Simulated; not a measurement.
SnTe in space group R3m (No. 160; Sn on 3a, Te on 3a) under volume change, plane-wave PAW r²SCAN, shape and atoms relaxed at each volume.

```json
[
 {"V (Å³/atom)": "29.981", "E − E(relaxed) (meV/atom)": "32.2", "P (GPa)": "3.96", "gap on the k-mesh (eV)": "0.09"},
 {"V (Å³/atom)": "30.969", "E − E(relaxed) (meV/atom)": "13.1", "P (GPa)": "2.35", "gap on the k-mesh (eV)": "0.18"},
 {"V (Å³/atom)": "31.957", "E − E(relaxed) (meV/atom)": "3.0", "P (GPa)": "1.01", "gap on the k-mesh (eV)": "0.29"},
 {"V (Å³/atom)": "32.946", "E − E(relaxed) (meV/atom)": "0.0", "P (GPa)": "0.00", "gap on the k-mesh (eV)": "0.41"},
 {"V (Å³/atom)": "33.934", "E − E(relaxed) (meV/atom)": "2.5", "P (GPa)": "-0.76", "gap on the k-mesh (eV)": "0.52"},
 {"V (Å³/atom)": "34.923", "E − E(relaxed) (meV/atom)": "8.9", "P (GPa)": "-1.31", "gap on the k-mesh (eV)": "0.63"},
 {"V (Å³/atom)": "35.911", "E − E(relaxed) (meV/atom)": "18.1", "P (GPa)": "-1.67", "gap on the k-mesh (eV)": "0.71"}
]
```

Problem. What does a third-order Birch–Murnaghan fit give for V₀, B₀ and B′?

Solution. V₀ = 32.96 Å³/atom, B₀ = 28.7 GPa, B′ = 8.4.

The cell is a constructed one: a structure type filled with these elements; neither database checked (COD, Materials Project) lists it. It is not the phase usual at ambient conditions (space group No. 225). Symmetry was held in the r²SCAN relaxation; of distortions, only those at the zone centre were tested. Spin–orbit coupling is left out wherever it is not named.

Potentials: the later of the program's two PAW sets.
